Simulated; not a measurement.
Energy ranking of TlH₂ structures

The calculation used DFT PBE, scalar-relativistic, plane waves, PAW. Settings: cutoff 420 eV, Γ-centred meshes spaced at most about 0.3 Å⁻¹, and about 0.25 Å⁻¹ or finer for metals (2π included), Gaussian smearing. No spin polarisation.

Energies over the elements count from the elements' standard structures at the same level (H₂ as a molecule), with no fitted energy shifts.

All energies are static (0 K, no zero-point motion). The comparison covers the computed candidates alone. No dispersion correction is applied, so the spacing and binding between layers, chains or molecules are poorly described (I4/mmm, P4_2/nmc, P4/nmm, P-3m1), and this can change margins and order among such cells. These runs have no spin–orbit coupling, which can matter for Tl. With hydrogen, zero-point motion can shift formation energies by some tens of meV/atom.

Invented guesses were relaxed alike, and ends that match in structure were merged. ΔE counts from the first row. Coordination counts H atoms around Tl (those within 1.25 times the shortest such distance or 1.15 times the sum of covalent radii; a plus sign parts nearer from farther groups; the shortest distance is added where it is long for a bond). The ends were matched against large subsets of the Crystallography Open Database and the Materials Project, so a missing match doesn't prove that a structure is unreported.

| # | reached from | type and space group | atoms | Å³/atom | coordination | ΔE (meV/atom) | gap on mesh (eV) | in databases |
| --- | --- | --- | --- | --- | --- | --- | --- | --- |
| 1 | CaC2 type (I4/mmm) | CaC2, I4/mmm (No. 139) | 3 | 17.4 | Tl 10 from 2.7 Å | 0 | 0.00 | no match |
| 2 | a relaxed cell, shaken at random and relaxed again | Ama2 (No. 40) | 6 | 16.6 | Tl 4 | 200 | 0.00 | no match |
| 3 | tetragonal zirconia type (P4_2/nmc) | P4_2/nmc (No. 137) | 6 | 14.9 | Tl 4 | 255 | 0.00 | no match |
| 4 | ThAs2 type (P4/nmm) | P4/nmm (No. 129) | 6 | 13.7 | Tl 1+4 | 340 | 0.00 | no match |
| 5 | SnSe2 type (P-3m1) | P-3m1 (No. 164) | 3 | 15.8 | Tl 6 | 353 | 0.00 | no match |

The lowest: Space group I4/mmm (No. 139), tetragonal, a = 4.103 Å, c = 6.190 Å. Tl has 2 H at 2.70 Å and 8 H at 2.93 Å; around H lie 1 H at 0.79 Å, 1 Tl at 2.70 Å and 4 Tl at 2.93 Å. Its energy over the elements is +0.28 eV/atom. It can't be a ground state, since the elements alone are lower. An observed structure of this formula, if there is one, may be missing.

```cif
data_structure
_symmetry_space_group_name_H-M 'I4/mmm'
_symmetry_Int_Tables_number 139
_cell_length_a 4.1026
_cell_length_b 4.1026
_cell_length_c 6.1897
_cell_angle_alpha 90.000
_cell_angle_beta 90.000
_cell_angle_gamma 90.000
_cell_volume 104.18
loop_
_atom_site_label
_atom_site_type_symbol
_atom_site_symmetry_multiplicity
_atom_site_Wyckoff_symbol
_atom_site_fract_x
_atom_site_fract_y
_atom_site_fract_z
_atom_site_occupancy
Tl1 Tl 2 a 0.00000 0.00000 0.00000 1
H1 H 4 e 0.50000 0.50000 0.06352 1
```

The second: Space group Ama2 (No. 40), orthorhombic, a = 6.706 Å, b = 5.330 Å, c = 5.583 Å. Tl is surrounded by 4 H at 1.99–2.06 Å; H on a site of symmetry m has 2 Tl at 1.99 Å; H on a site of symmetry 2 is surrounded by 2 Tl at 2.06 Å. Counting H atoms around Tl, the first has Tl 10 from 2.7 Å and the second has Tl 4. The first holds H–H pairs as short as in free H₂ molecules (shortest 0.79 Å); in the second the shortest H–H distance is 2.97 Å. Cells relaxed within their symmetry can be saddle points.

```cif
data_structure
_symmetry_space_group_name_H-M 'Ama2'
_symmetry_Int_Tables_number 40
_cell_length_a 6.7058
_cell_length_b 5.3298
_cell_length_c 5.5830
_cell_angle_alpha 90.000
_cell_angle_beta 90.000
_cell_angle_gamma 90.000
_cell_volume 199.54
loop_
_atom_site_label
_atom_site_type_symbol
_atom_site_symmetry_multiplicity
_atom_site_Wyckoff_symbol
_atom_site_fract_x
_atom_site_fract_y
_atom_site_fract_z
_atom_site_occupancy
Tl1 Tl 4 b 0.75000 0.68016 0.68915 1
H1 H 4 b 0.75000 0.49631 0.99964 1
H2 H 4 a 0.00000 0.50000 0.56127 1
```

Some types were kept out of the candidates beforehand, so the set may lack a known form.
